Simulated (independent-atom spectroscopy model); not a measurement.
Sr₂ErCu₃Pb₂O₈: electron backscattering and penetration

Material: Sr₂ErCu₃Pb₂O₈, density 7.638 g/cm³ (from a DFT-relaxed cell). Monte Carlo simulation with 6000 electron tracks, free-atom Dirac elastic cross sections and the Joy-Luo stopping power; no straggling, secondaries or channelling.

Beam tilt 30° from the normal.

| beam (keV) | backscatter coefficient | mean exit energy / beam energy | depth holding 99 % of tracks (nm) | median deposition depth (nm) | radius holding 90 % of exits (nm) |
| --- | --- | --- | --- | --- | --- |
| 3 | 0.38 | 0.71 | 69 | 19 | 36 |
| 5 | 0.39 | 0.73 | 140 | 41 | 74 |
| 25 | 0.43 | 0.76 | 1700 | 500 | 960 |

Run: 1.0 s of CPU time on 1 thread of Intel(R) Xeon(R) Processor @ 2.60GHz (shared host), peak memory 0.87 GiB.
